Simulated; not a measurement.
# Is this SnCl stable against decomposition?

Method: DFT PBE, scalar-relativistic, plane waves, PAW. Settings: cutoff 420 eV, Γ-centred meshes spaced at most about 0.3 Å⁻¹, and about 0.25 Å⁻¹ or finer for metals (2π included), Gaussian smearing. No spin polarisation.

Energies over the elements count from the elements' standard structures at the same level (Cl₂ as a molecule), with no fitted energy shifts. The references include grey tin.

Temperature and zero-point effects are left out. Weakly bound directions are ill-defined at this level, which has no dispersion term (SnCl P4/nmm, SnCl2 Pnma).

The competitors are the elements and 3 reference phases of this chemical system (from databases or known types: SnCl, SnCl2, SnCl4), relaxed at the same level; other known phases may be missing.

The candidate was reached from: random cell.

```
Sn Cl
1.0
     4.31996    0.00000    0.00000
     0.00000    4.31996    0.00000
     0.00000    0.00000    8.37761
Sn Cl
2 2
Direct
  0.50000 0.00000 0.96693
  0.00000 0.50000 0.03307
  0.50000 0.00000 0.68305
  0.00000 0.50000 0.31695
```

Q: Is it stable, and against what?

A: Not stable. Its formation energy is -0.594 eV/atom. The lowest competing mixture at this composition is this:

```tsv
phase	space group	source	share of atoms	ΔE_f (eV/atom)
Sn	-	element	0.2500	0.000
SnCl2	Pnma (No. 62)	Materials Project	0.7500	-1.047
```

The mixture lies at -0.785 eV/atom, and the candidate lies 191 meV/atom above it. The candidate matches no cell in the subsets of the Crystallography Open Database and the Materials Project at hand. It is metastable at best. Checks: phonons real on a 2×2×1 q mesh, imaginary between its points (to 27i cm⁻¹, which can come from the interpolation).
